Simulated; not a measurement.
**La4TaRh: balancing the decomposition**

Theory: DFT PBE, scalar-relativistic, plane waves, PAW. Settings: cutoff 420 eV, Γ-centred meshes spaced at most about 0.3 Å⁻¹, and about 0.25 Å⁻¹ or finer for metals (2π included), Gaussian smearing. No spin polarisation.

The zero of energy is the elements' standard structures at the same level; no fitted shifts are applied.

All energies are static (0 K, no zero-point motion). Spin–orbit coupling, which can matter for Ta, is left out.

A trial structure of La4TaRh (reached from: LiYGa4 type (P-6m2), changed on relaxing; relaxed: space group P6/mmm (No. 191), a = 5.399 Å, c = 6.026 Å) has a formation energy of 0.296 eV/atom. At its composition the lowest mixture among the elements and 8 reference phases computed alike (others may be missing) consists of these:

| phase | source | ΔE_f (eV/atom) |
| --- | --- | --- |
| La (solid) | element | 0.000 |
| Ta (solid) | element | -0.001 |
| La7Rh3 (P6_3mc) | Materials Project | -0.530 |

The lowest database cell of Ta (-0.001) lies slightly below the reference, hence the non-zero entry.

Problem. Write the balanced decomposition and find its energy per atom, per formula unit and per mole of formula units.

Solution. Balancing La, Ta and Rh gives 3 La4TaRh → 5 La + 3 Ta + La7Rh3. The left side holds 18 atoms, and the products take 5/18 (La), 3/18 (Ta) and 10/18 (La7Rh3) of them. The mixture therefore lies at 5/18 × (0.000) + 3/18 × (-0.001) + 10/18 × (-0.530) = -0.295 eV/atom. The reaction energy is -0.295 − (0.296) = -0.591 eV/atom. Times 6 atoms that is -3.546 eV per La4TaRh, and times 96.485 it is -342 kJ per mole of La4TaRh. Decomposition is downhill, so the trial structure is unstable against this mixture.
